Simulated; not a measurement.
## Calculated with an electronic-structure code: Ag$_{2}$PdO$_{2}$, vacancy hop by nudged elastic band

The command:

```bash
dft run input.yaml --threads 4 --pin off --max-ram 8192MiB --backend cpu --events-out ev --progress --plain --runs-dir out
```

The input file (plane waves):

```yaml
crystal:
  lattice:
    - [0.0, 6.039202, 3.0e-07]
    - [9.145496, 0.0, 0.0]
    - [2.286374, 1.50980075, -4.96787092]
  atoms:
    - { symbol: Pd, position: [0.00321435, 0.00280074, -0.00164135] }
    - { symbol: O, position: [0.18226999, 0.43331865, 0.27431166] }
    - { symbol: O, position: [0.32072757, 0.06788874, 0.72683006] }
    - { symbol: Ag, position: [0.17563624, 0.17668411, 0.29038398] }
    - { symbol: Ag, position: [0.32497295, 0.32105911, 0.71172798] }
    - { symbol: Pd, position: [0.00108299, 0.50009031, -0.00391524] }
    - { symbol: O, position: [0.18181966, 0.93132118, 0.27671705] }
    - { symbol: O, position: [0.31994811, 0.56880562, 0.72303113] }
    - { symbol: Ag, position: [0.17346091, 0.67817837, 0.28557733] }
    - { symbol: Ag, position: [0.32261601, 0.81905251, 0.7154904] }
    - { symbol: Pd, position: [0.49599065, -0.00063924, 0.00478004] }
    - { symbol: O, position: [0.68169542, 0.43505893, 0.26749382] }
    - { symbol: O, position: [0.81439349, 0.06668544, 0.7275851] }
    - { symbol: Ag, position: [0.82415985, 0.31976715, 0.71486446] }
    - { symbol: Pd, position: [0.50282019, 0.50355099, -0.00237153] }
    - { symbol: O, position: [0.68422921, 0.93287701, 0.26636799] }
    - { symbol: O, position: [0.82000863, 0.56832991, 0.73110454] }
    - { symbol: Ag, position: [0.6805577, 0.67713847, 0.28509518] }
    - { symbol: Ag, position: [0.81509249, 0.82111164, 0.72084499] }
kpoints:
  mp_grid: { grid: [3, 2, 3] }
magnetization:
  spin_polarized: false
scf:
  occupations: { method: gaussian, width: 0.1 }
hamiltonian:
  pseudopotentials: { kind: paw }
  xc: pbe
basis:
  ecutwfc: 420
neb:
  images: 3
  relax_end_points: true
  climbing: true
  f_tol: 0.05
  max_iterations: 40
  order_check: false
  final_atoms:
    - { symbol: Pd, position: [0.00321435, 0.00280074, -0.00164135] }
    - { symbol: O, position: [0.18226999, 0.43331865, 0.27431166] }
    - { symbol: O, position: [0.32072757, 0.06788874, 0.72683006] }
    - { symbol: Ag, position: [0.17563624, 0.17668411, 0.29038398] }
    - { symbol: Ag, position: [0.32497295, 0.32105911, 0.71172798] }
    - { symbol: Pd, position: [0.00108299, 0.50009031, -0.00391524] }
    - { symbol: O, position: [0.18181966, 0.93132118, 0.27671705] }
    - { symbol: O, position: [0.31994811, 0.56880562, 0.72303113] }
    - { symbol: Ag, position: [0.17346091, 0.67817837, 0.28557733] }
    - { symbol: Ag, position: [0.32261601, 0.81905251, 0.7154904] }
    - { symbol: Pd, position: [0.49599065, -0.00063924, 0.00478004] }
    - { symbol: O, position: [0.68169542, 0.43505893, 0.26749382] }
    - { symbol: O, position: [0.81439349, 0.06668544, 0.7275851] }
    - { symbol: Ag, position: [0.82415985, 0.31976715, 0.71486446] }
    - { symbol: Pd, position: [0.50282019, 0.50355099, -0.00237153] }
    - { symbol: O, position: [0.68422921, 0.93287701, 0.26636799] }
    - { symbol: O, position: [0.82000863, 0.56832991, 0.73110454] }
    - { symbol: Ag, position: [0.6805577, 0.67713847, 0.28509518] }
    - { symbol: Ag, position: [0.67606113, 1.18254125, 0.28042646] }
```

Origin of the cell: a database entry, scaled a little.

The cell is 2×2×1 cells of Ag2PdO2 with one Ag taken out; atom 19 (Ag) hops into the empty site, 3.51 Å away before the end points are relaxed. All atoms were shaken by about 0.02 Å first.

Output (shortened):

```
SCF iter   1: F=—  HF=-85548.516308 eV  Δρ=6.20e-3  dr2=7.91e-2  defer=80
SCF iter   2: F=—  HF=-85548.510440 eV  Δρ=2.62e-3  dr2=1.38e-2  defer=84
SCF iter   3: F=—  HF=-85548.508852 eV  Δρ=1.18e-3  dr2=5.55e-3  defer=84
[… 3 lines left out …]
SCF iter   7: F=—  HF=-85548.507708 eV  Δρ=3.20e-5  dr2=2.33e-6  defer=84
SCF iter   8: F=—  HF=-85548.507709 eV  Δρ=1.40e-5  dr2=4.50e-7  defer=84
SCF iter   9: F=-85548.507709 eV  HF=-85548.507709 eV  Δρ=4.40e-6  dr2=4.63e-8
NEB iter   1: max|band force component| = 2.772e0 eV/Å  barrier→ = 1.3397 eV  barrier← = 1.3397 eV  Δτ_max = 0.1404 Å  (50 SCF iters)
NEB iter   2: max|band force component| = 1.421e0 eV/Å  barrier→ = 0.6832 eV  barrier← = 0.6831 eV  Δτ_max = 0.0954 Å  (30 SCF iters)
NEB iter   3: max|band force component| = 5.899e-1 eV/Å  barrier→ = 0.4802 eV  barrier← = 0.4802 eV  Δτ_max = 0.0782 Å  (28 SCF iters)
NEB iter   4: max|band force component| = 2.700e-1 eV/Å  barrier→ = 0.4272 eV  barrier← = 0.4272 eV  CI = image 2  Δτ_max = 0.1930 Å  (27 SCF iters)
NEB iter   5: max|band force component| = 2.495e-1 eV/Å  barrier→ = 0.4202 eV  barrier← = 0.4201 eV  CI = image 2  Δτ_max = 0.1973 Å  (27 SCF iters)
NEB iter   6: max|band force component| = 9.516e-2 eV/Å  barrier→ = 0.4130 eV  barrier← = 0.4130 eV  CI = image 2  Δτ_max = 0.1932 Å  (26 SCF iters)
NEB iter   7: max|band force component| = 9.654e-2 eV/Å  barrier→ = 0.4134 eV  barrier← = 0.4134 eV  CI = image 2  Δτ_max = 0.1972 Å  (24 SCF iters)
NEB iter   8: max|band force component| = 7.519e-2 eV/Å  barrier→ = 0.4084 eV  barrier← = 0.4083 eV  CI = image 2  Δτ_max = 0.1934 Å  (24 SCF iters)
NEB iter   9: max|band force component| = 5.954e-2 eV/Å  barrier→ = 0.4097 eV  barrier← = 0.4097 eV  CI = image 2  Δτ_max = 0.1971 Å  (25 SCF iters)
NEB iter  10: max|band force component| = 1.479e-1 eV/Å  barrier→ = 0.4075 eV  barrier← = 0.4075 eV  CI = image 2  Δτ_max = 0.0992 Å  (25 SCF iters)
NEB iter  11: max|band force component| = 1.562e-1 eV/Å  barrier→ = 0.4079 eV  barrier← = 0.4078 eV  CI = image 2  Δτ_max = 0.0996 Å  (24 SCF iters)
NEB iter  12: max|band force component| = 7.278e-2 eV/Å  barrier→ = 0.4067 eV  barrier← = 0.4066 eV  CI = image 2  Δτ_max = 0.0991 Å  (24 SCF iters)
NEB iter  13: max|band force component| = 1.061e-1 eV/Å  barrier→ = 0.4070 eV  barrier← = 0.4070 eV  CI = image 2  Δτ_max = 0.0995 Å  (24 SCF iters)
NEB iter  14: max|band force component| = 8.415e-2 eV/Å  barrier→ = 0.4061 eV  barrier← = 0.4060 eV  CI = image 2  Δτ_max = 0.1931 Å  (25 SCF iters)
NEB iter  15: max|band force component| = 5.345e-2 eV/Å  barrier→ = 0.4077 eV  barrier← = 0.4076 eV  CI = image 2  Δτ_max = 0.1970 Å  (25 SCF iters)
NEB iter  16: max|band force component| = 3.867e-2 eV/Å  barrier→ = 0.4056 eV  barrier← = 0.4056 eV  CI = image 2  Δτ_max = 0.0000 Å  (25 SCF iters)
--- NEB band (5 images, 16 band iterations, 433 SCF iterations, 91 more in tests of the images' electronic states and relaxations of end points) ---
  forward barrier  = 0.405627 eV
  backward barrier = 0.405577 eV
  lagrangian_above_aufbau_ev (what the smearing adds, to first order; not taken off the barriers): saddle image -0.015739 eV, end points -0.012533 and -0.012549 eV
  climbing image's point = of an order that was not read
  energies are F+E_penalty+E_count in eV, relative to image 0
  image     s (Å)  Δ vs image 0  max|band force component| (eV/Å)
      0    0.0000      0.000000                                 —
      1    0.9480      0.297136                          1.382e-2
  *   2    1.8961      0.405627                          3.867e-2
      3    2.8368      0.274511                          7.334e-3
      4    3.7775      0.000050                                 —
```

The converged band:

```csv
image,path over all atoms (Å),ΔF (eV),Ag x,y,z (Å)
0,0.00,0.000,9.22,6.00,-3.50
1,0.95,0.297,9.65,5.57,-3.07
2,1.90,0.406,10.30,5.29,-2.46
3,2.84,0.275,10.95,5.01,-1.86
4,3.78,0.000,11.37,4.57,-1.47
```

Highest image (2), forces in eV/Å:

```xyz
19
Lattice="0.000 6.039 0.000 9.145 0.000 0.000 2.286 1.510 -4.968" Properties=species:S:1:pos:R:3:forces:R:3 pbc="T T T" image=2
Pd   -0.027    0.008    0.009   -0.025   -0.004   -0.037
O     4.490    1.520   -1.376   -0.006   -0.023   -0.001
O     2.514    2.989   -3.606    0.011    0.026   -0.007
Ag    2.208    1.815   -1.395   -0.018    0.010    0.004
Ag    4.705    3.032   -3.545    0.009   -0.004   -0.006
Pd    4.560   -0.006   -0.013   -0.004   -0.015   -0.001
O     8.903    1.534   -1.345   -0.011   -0.022    0.005
O     6.953    3.005   -3.601   -0.010    0.019    0.000
Ag    6.721    1.492   -1.428    0.038    0.006   -0.001
Ag    9.230    2.767   -3.564   -0.003   -0.015    0.003
Pd    0.024    3.007    0.004    0.000   -0.007    0.013
O     4.495    4.513   -1.349   -0.014    0.017    0.013
O     2.657    6.063   -3.671    0.009   -0.001   -0.024
Ag    4.780    6.025   -3.568    0.031   -0.001   -0.007
Pd    4.588    3.022    0.004    0.004    0.019    0.028
O     8.783    4.499   -1.289   -0.025    0.023    0.014
O     6.938    6.051   -3.629   -0.010   -0.020   -0.013
Ag    6.653    4.540   -1.403    0.038    0.000   -0.003
Ag   10.304    5.293   -2.464   -0.015   -0.010    0.018
```

Barrier of this path: 0.41 eV forwards, 0.41 eV backwards, after 16 band iterations.

Caveats: no moments, though an odd count or open d shells may carry them; the k mesh is coarse if the cell is a metal; a small cell with a neutral vacancy and no spin, whose shape can make like sites unlike; the cell is held at a rescaled volume, and strain moves barriers; the hop was drawn among near neighbours and need not be the easiest path; few images and a loose tolerance, and neither the top nor the ends were tested for their order.

Time: 9.1 min on 4 threads of Intel(R) Xeon(R) Platinum 8375C CPU @ 2.90GHz (Ice Lake), on a shared host, peak memory 2.3 GiB, from the program's own first density.
